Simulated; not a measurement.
The relaxed structure here is a generated cell of SnS: the first start was made by placing the elements on the sites of a structure type, and the end was not matched to a known phase here, so it may be hypothetical. Known forms of SnS include space group No. 62.

One stationary structure of SnS. Space group P3m1 (No. 156). These are PBEsol (plane waves to 420 eV, PAW, scalar-relativistic) values and carry that method's errors.

```cif
data_SSn
_chemical_formula_sum 'Sn1 S1'
_space_group_name_H-M_alt 'P 1'
_space_group_IT_number 1
_cell_length_a 3.75204
_cell_length_b 3.75204
_cell_length_c 4.19074
_cell_angle_alpha 90.000
_cell_angle_beta 90.000
_cell_angle_gamma 120.000
loop_
_space_group_symop_operation_xyz
  'x, y, z'
loop_
_atom_site_label
_atom_site_type_symbol
_atom_site_fract_x
_atom_site_fract_y
_atom_site_fract_z
_atom_site_occupancy
Sn1 Sn 0.00000 0.00000 0.55582 1
S1 S 0.66667 0.33333 0.91504 1
```

| Quantity | Result |
|---|---|
| Volume per atom | 25.55 Å³ |
| Band gap | zero (metallic) |
| Density of states at the Fermi level | about 0.088 states/eV/atom (0.05 eV Fermi–Dirac broadening, 14×14×11 k-mesh) |
| Shortest distances | S–Sn 2.64 Å |
| k-mesh | 14×14×11 |

Band energies at high-symmetry points (eV from the Fermi level; labels of this space group; no spin-orbit coupling), from −5 eV up to 2.9 eV:

```csv
point,energies
Γ,-3.36 -2.11 -2.11 2.56
M,-3.26 -3.20 -1.61 0.73 2.41
K,-2.77 -0.41 1.45 2.26
A,-1.89 -1.89 0.30 1.24
L,-3.39 -2.79 1.59 2.78
H,-4.61 -4.45 -3.38 -0.39
```

No spin polarisation in the result.

The run could not lose the symmetry of its start, so the end can be a saddle point.

It was reached from a disturbed copy of a P-6m2 (No. 187) cell (AFLOW prototype AB_hP2_187_d_a (B_h, as in WC)), against which it lies -0.04 eV/atom.
